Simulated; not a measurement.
The relaxed structure here is a generated cell of Al2Cu: the first start was made by a random draw of sites in a space group, and the end was not matched to a known phase here, so it may be hypothetical. Known forms of Al2Cu include space group No. 140.

A relaxed structure of Al$_{2}$Cu. Calculation: r2SCAN (plane waves to 500 eV, PAW, scalar-relativistic).

```xyz
6
Lattice="3.8999 0.0000 0.0000 0.0000 3.8999 0.0000 0.0000 0.0000 7.7336" Properties=species:S:1:pos:R:3 pbc="T T T"
Al     2.9249     0.9750     1.9334
Al     0.9750     2.9249     1.9334
Al     0.9750     0.9750     5.8002
Al     2.9249     2.9249     5.8002
Cu     0.0000     0.0000     3.8668
Cu     1.9500     1.9500     0.0000
```

Task: Determine the symmetry and give the standard cell with its independent sites.

Result: Space group P4₂/nnm, origin choice 1 (No. 134); a = b = 3.8999 Å, c = 7.7336 Å, α = β = γ = 90.00°

```
atom  site  symmetry       x       y       z
----  ----  --------  ------  ------  ------
Al      4f     ..2/m  0.7500  0.7500  0.7500
Cu      2b      -42m  0.0000  0.0000  0.5000
```

Task: Give the shortest distances between elements (the closest pairs, up to four, under 3.6 Å).

Result: Al–Cu 2.37 Å; Al–Al 2.76 Å.

The volume per atom is 19.60 Å³. The band gap is no gap (metallic) and the density of states at the Fermi level is about 0.44 states/eV/atom (0.05 eV Fermi–Dirac broadening, 12×12×6 k-mesh).

No spin polarisation in the result.

The run could not lose the symmetry of its start: the end is stationary, and may be a saddle point rather than a minimum.
